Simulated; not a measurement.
Problem. Ca$_{4}$Sb$_{2}$O in space group I4/mmm (No. 139; Ca on 4e, Ca on 4c, Sb on 4e, O on 2b) is relaxed with plane-wave PAW PBEsol. What lattice parameters of the conventional cell result?

Solution. a = 4.640 Å, c = 16.124 Å.

Problem. Give the free coordinates with the occupied sites.

Solution. In one choice of origin and axes:

```json
[
 {"atom": "Ca", "site": "4e", "symmetry": "4mm", "x": "0.0000", "y": "0.0000", "z": "0.3351"},
 {"atom": "Ca", "site": "4c", "symmetry": "mmm.", "x": "0.0000", "y": "0.5000", "z": "0.0000"},
 {"atom": "Sb", "site": "4e", "symmetry": "4mm", "x": "0.0000", "y": "0.0000", "z": "0.1395"},
 {"atom": "O", "site": "2b", "symmetry": "4/mmm", "x": "0.0000", "y": "0.0000", "z": "0.5000"}
]
```

Problem. Is it a metal or does it have a gap at this level?

Solution. A gap of 0.81 eV, indirect.

The workflow started from a Materials Project entry (that database holds measured and hypothetical structures alike); the Crystallography Open Database files this formula in space group No. 139, but the cells were not matched. Its standing as an ambient phase is unchecked. The cell was relaxed with PBEsol under the symmetry of its start; whether a distortion lowers the energy is not shown. Scalar-relativistic: spin–orbit coupling is off unless named, which matters more the heavier the elements.

Potentials: the later of the program's two PAW sets.
